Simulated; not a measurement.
Input for the program (plane-wave DFT, PAW):

```yaml
crystal:
  lattice:
    - [4.4463358468, -2.6557072039, 0.0310141115]
    - [4.4463358468, 2.6557072039, 0.0310141115]
    - [-3.1874449462, 0.0, 4.9702775179]
  atoms:
    - { symbol: Mg, position: [0.7716716746, 0.5696251032, 0.7425156724] }
    - { symbol: Mg, position: [0.4303748968, 0.2283283254, 0.7574843276] }
    - { symbol: Mg, position: [0.5696251032, 0.7716716746, 0.2425156724] }
    - { symbol: Mg, position: [0.2283283254, 0.4303748968, 0.2574843276] }
    - { symbol: Zn, position: [0.9191178582, 0.0808821418, 0.25] }
    - { symbol: Zn, position: [0.0808821418, 0.9191178582, 0.75] }
basis:
  ecutwfc: 500
kpoints:
  mp_grid: { grid: [8, 8, 8] }
  band_path:
    path:
      - [[0.0, 0.0, 0.0], [-0.37474651, 0.37474651, 0.0]]
      - [[-0.62525349, -0.37474651, 0.0], [-0.5, -0.5, 0.0], [0.0, 0.0, 0.0], [-0.5, -0.5, 0.5], [-0.72557251, -0.27442749, 0.5]]
      - [[-0.27442749, 0.27442749, 0.5], [0.0, 0.0, 0.5], [0.0, 0.0, 0.0]]
      - [[-0.5, 0.0, 0.5], [0.0, 0.0, 0.0], [-0.5, 0.0, 0.0]]
    npoints: 14
hamiltonian:
  xc: r2scan
scf:
  occupations: { method: gaussian, width: 0.1 }
  n_extra_bands: 15
output:
  forces: true
  stress: true
  eigenvalues: true
  populations: true
  dos: { projected: true, de: 0.02, nscf_kmesh: { grid: [12, 12, 12] } }
  bader: true
  write_density: true
  write_potential: true
  elf: true
  volumetric_format: npy
```

Command:
```bash
dft run input.yaml --threads 1 --pin off --max-ram 2560MiB --backend cpu --events-out ev --progress --plain --runs-dir out
```

Level of theory: DFT r2SCAN, scalar-relativistic, plane waves, PAW.

Abridged output:

```
scf.n_extra_bands = 15 over 32 filled bands (N_el = 64.0): the run solves 47 bands
Pseudopotentials: kind: paw
Pseudopotential: Mg, paw, valence charge 10, recommended cutoff 500 eV (meta_gga)
Pseudopotential: Zn, paw, valence charge 12, recommended cutoff 500 eV (meta_gga)
Functional definition: r2SCAN
Crystal: 6 atoms, lattice volume = 117.905 Å³
Basis set: ecut = 500 eV, 3009 PW (Γ), exchange–correlation on 160×160×180 points (64 copies of the dense FFT grid, shifted against one another)
Bands: 47, of which v1, the nominal top of the filled ones, is band 32 counted from 1 (31 counted from 0)
Symmetry: 4 space group operations
Space group: C2/c (ITA 15), of the structure as read, at distance tolerance 4.9e-5 Å
k-points: 150 of 512
Initial density: superposition of atomic densities (neutral atoms: chi_scale 0, normalization atom), corrected by the library's trained network
Initial wavefunctions: pseudopotential atomic-orbital guess
Functional: x = r2scan, c = r2scan; τ floored in thin density (d = 2e-4 eV/Å³)
SCF iter   1: F=—  HF=-14357.074904 eV  |F-HF|=—  |Δ(HF+E_count)|=         —  Δρ=1.34e-2  dr2=1.37e-1  dr2_τ=3.01e-3  ethr=1.77e-3  ⟨swp⟩=8.1  Hψ=34975  notcnv=0  defer=483
SCF iter   2: F=—  HF=-14357.071254 eV  |F-HF|=—  |Δ(HF+E_count)|=   3.65e-3  Δρ=3.34e-3  dr2=1.55e-2  dr2_τ=4.99e-4  ethr=2.14e-4  ⟨swp⟩=2.0  Hψ=11676  notcnv=0  defer=1224
SCF iter   3: F=—  HF=-14357.065686 eV  |F-HF|=—  |Δ(HF+E_count)|=   5.57e-3  Δρ=2.94e-3  dr2=1.45e-2  dr2_τ=7.64e-5  ethr=2.43e-5  ⟨swp⟩=2.0  Hψ=8094  notcnv=0  defer=1224
SCF iter   4: F=—  HF=-14357.063233 eV  |F-HF|=—  |Δ(HF+E_count)|=   2.45e-3  Δρ=8.80e-4  dr2=2.53e-3  dr2_τ=8.90e-6  ethr=2.27e-5  ⟨swp⟩=2.5  Hψ=7688  notcnv=0  defer=1224
SCF iter   5: F=—  HF=-14357.062808 eV  |F-HF|=—  |Δ(HF+E_count)|=   4.25e-4  Δρ=3.75e-4  dr2=2.08e-4  dr2_τ=3.40e-7  ethr=3.95e-6  ⟨swp⟩=2.1  Hψ=8292  notcnv=0  defer=1224
SCF iter   6: F=—  HF=-14357.062760 eV  |F-HF|=—  |Δ(HF+E_count)|=   4.73e-5  Δρ=8.03e-5  dr2=6.86e-6  dr2_τ=5.50e-8  ethr=3.26e-7  ⟨swp⟩=2.3  Hψ=10209  notcnv=0  defer=1221
SCF iter   7: F=—  HF=-14357.062783 eV  |F-HF|=—  |Δ(HF+E_count)|=   2.22e-5  Δρ=1.56e-5  dr2=2.88e-7  dr2_τ=4.71e-9  ethr=1.07e-8  ⟨swp⟩=2.0  Hψ=8276  notcnv=0  defer=1221
SCF iter   8: F=-14357.062783 eV  HF=-14357.062783 eV  |F-HF|=8.91e-11  |Δ(HF+E_count)|=   3.36e-8  Δρ=4.72e-6  dr2=3.13e-8  dr2_τ=1.73e-10  ethr=1.56e-10  ⟨swp⟩=14.4  Hψ=52131  notcnv=0
SCF 1 converged in 8 iterations: F = -14357.062783 eV  dr2 = 3.13e-8
SCF converged after 8 iterations
Free energy (F): -14357.062783 eV
Harris-Foulkes:  -14357.062783 eV  (|F-HF|=8.91e-11)
Internal energy: -14357.055578 eV  (E = F + TS)
E sigma→0 (E₀):  -14357.059180 eV
Entropy (-TS):   -0.007205 eV (-1.201 meV/atom)
Fermi energy:    7.228681 eV
--- Per-component energies (eV) ---
  E_band       = -1417.669851
  E_kinetic    = 558.270620
  E_local      = -9681.926050  (includes V_loc(G=0)·N_el)
  E_nonlocal   = 1609.195551
  E_hartree    = 3661.028993
  E_xc         = -354.697837
  E_vxc        = -263.622367  (∫ρ·V_xc dr)
  E_paw        = -4875.954946  (= ΣΔE_a)
  E_vpaw       = -978.641382  (= ΣTr[D̂ρ^β])
  E_aug_tail   = -0.000109  (compensation charges beyond the density's cutoff)
  E_vtau       = 16.984191  (kinetic-family band-sum trace: ∫τ·v_τ [+ j·A + Jᵃ·Aᵃ] dr)
  E_ewald      = -5272.501730
  E_core_change = -0.470070  (= ΣΔE_core)
  E_smearing   = -0.007205  (= −TS)
--- Forces (eV/Å), atoms counted from 1 ---
  atom   1  Mg     0.02571398    -0.01829036     0.00243292
  atom   2  Mg    -0.02571398    -0.01829036    -0.00243292
  atom   3  Mg     0.02571398     0.01829036     0.00243292
  atom   4  Mg    -0.02571398     0.01829036    -0.00243292
  atom   5  Zn     0.00000000    -0.02666818     0.00000000
  atom   6  Zn     0.00000000     0.02666818     0.00000000
--- Stress (GPa, compression-positive) ---
       -1.378413       0.000000       0.067498
        0.000000      -1.613763       0.000000
        0.067498       0.000000      -1.380192
  P = ⅓ Tr σ = -1.4575 GPa (-14.575 kbar)
--- Band table (eV; the first three rows and the last of 150) ---
  k-point 0: bands = ["-71.7649", "-71.7615", "-71.7602", "-71.7595", "-36.8876", "-36.8753", "-36.8751", "-36.8728", "-36.8711", "-36.8576", "-36.8518", "-36.8506", "-36.8481", "-36.8463", "-36.8457", "-36.8443", "-1.3108", "-0.4163", "-0.3685", "-0.2816", "-0.2745", "-0.2465", "-0.2439", "-0.2145", "-0.1822", "-0.1216", "-0.0992", "4.9176", "5.0552", "6.8643", "6.9883", "7.0070", "7.0969", "7.6688", "7.8935", "8.6806", "9.2428", "9.3753", "10.3283", "10.4333", "10.9264", "17.0055", "17.5957", "17.7938", "17.8739", "18.0988", "18.2977"]
  k-point 1: bands = ["-71.7647", "-71.7617", "-71.7602", "-71.7595", "-36.8868", "-36.8757", "-36.8744", "-36.8720", "-36.8708", "-36.8578", "-36.8532", "-36.8494", "-36.8485", "-36.8469", "-36.8461", "-36.8446", "-1.2096", "-0.4102", "-0.3764", "-0.2798", "-0.2774", "-0.2537", "-0.2244", "-0.2182", "-0.1918", "-0.1267", "-0.0893", "3.5959", "6.2572", "6.6488", "6.6645", "7.2267", "7.4563", "7.7239", "8.1353", "8.2412", "9.2551", "9.3761", "10.6731", "10.8281", "11.5884", "15.5435", "16.1705", "16.2014", "19.0621", "19.7508", "19.8070"]
  k-point 2: bands = ["-71.7644", "-71.7620", "-71.7601", "-71.7596", "-36.8850", "-36.8766", "-36.8726", "-36.8698", "-36.8696", "-36.8584", "-36.8555", "-36.8506", "-36.8483", "-36.8481", "-36.8468", "-36.8450", "-0.9098", "-0.3940", "-0.3867", "-0.2918", "-0.2798", "-0.2625", "-0.2291", "-0.2040", "-0.1780", "-0.1386", "-0.0774", "2.3402", "6.4082", "6.4394", "6.5488", "7.3745", "7.5270", "7.8847", "8.3687", "8.8779", "9.4044", "9.8593", "11.6110", "11.7763", "12.5341", "14.0126", "14.6009", "14.8196", "17.7523", "18.7088", "18.7164"]
  k-point 149: bands = ["-71.7628", "-71.7628", "-71.7602", "-71.7602", "-36.8851", "-36.8851", "-36.8666", "-36.8666", "-36.8622", "-36.8622", "-36.8555", "-36.8555", "-36.8487", "-36.8487", "-36.8450", "-36.8450", "-0.3660", "-0.3660", "-0.3068", "-0.3068", "-0.2582", "-0.2582", "-0.2012", "-0.2012", "-0.1028", "-0.1028", "0.8813", "0.8813", "5.2513", "5.2513", "5.7099", "5.7099", "6.9011", "6.9011", "9.2082", "9.2082", "12.3849", "12.3849", "13.1927", "13.1927", "16.0155", "16.0155", "16.8076", "16.8076", "17.3243", "17.3243", "17.8897"]
--- Löwdin populations: 6 sites ---
  site symbol q [e]
     0     Mg      9.3636
     1     Mg      9.3636
     2     Mg      9.3636
     3     Mg      9.3636
     4     Zn     11.5722
     5     Zn     11.5722
  spilling = 0.053144 (of n_electrons = 64.000000)
--- Bader charges: 6 sites ---
  site symbol charge [e]  shift [e]
     0     Mg      1.2787     0.0000
     1     Mg      1.2787     0.0000
     2     Mg      1.2787     0.0000
     3     Mg      1.2787     0.0000
     4     Zn     -2.5575     0.0000
     5     Zn     -2.5573     0.0000
  estimated error of the sums over rays = 5.8e-4 e
```

The calculation finished and met its thresholds.

The run took 4.4 min on 1 thread of Intel(R) Xeon(R) Platinum 8559C (Emerald Rapids) (shared host), peak memory 2.1 GiB.